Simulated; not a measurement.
Ba$_{2}$NaOsO$_{6}$ in space group Fm-3m (No. 225; Na on 4b, Ba on 8c, Os on 4a, O on 24e) under volume change, plane-wave PAW r²SCAN, shape and atoms relaxed at each volume.

```csv
V (Å³/atom),E − E(relaxed) (meV/atom),P (GPa)
12.902,40.9,11.31
13.327,17.0,6.82
13.753,4.0,3.10
14.178,0.0,0.00
14.603,3.5,-2.56
15.029,13.2,-4.69
15.454,28.1,-6.45
```

### Question
What does a third-order Birch–Murnaghan fit give for V₀, B₀ and B′?

### Answer
V₀ = 14.18 Å³/atom, B₀ = 93.8 GPa, B′ = 5.2.

The workflow started from a Materials Project entry (that database holds measured and hypothetical structures alike); the Crystallography Open Database copy checked does not list it. Whether it is the stable phase at ambient conditions was not checked. Symmetry was held in the r²SCAN relaxation; its stability against distortions is not shown here. The final state is ferromagnetic, chosen from 3 collinear starts compared on coarse meshes (ties went to the first, and starts can fall back to one state), not a proven ground state. Other orbital occupations within this spin state were not tried. No Hubbard U is applied. Spin–orbit coupling is left out wherever it is not named.

Potentials: the earlier of the program's two PAW sets. The files were generated under PBE; for other functionals the program regenerates the frozen cores, and for LDA and PBEsol the local potential too.
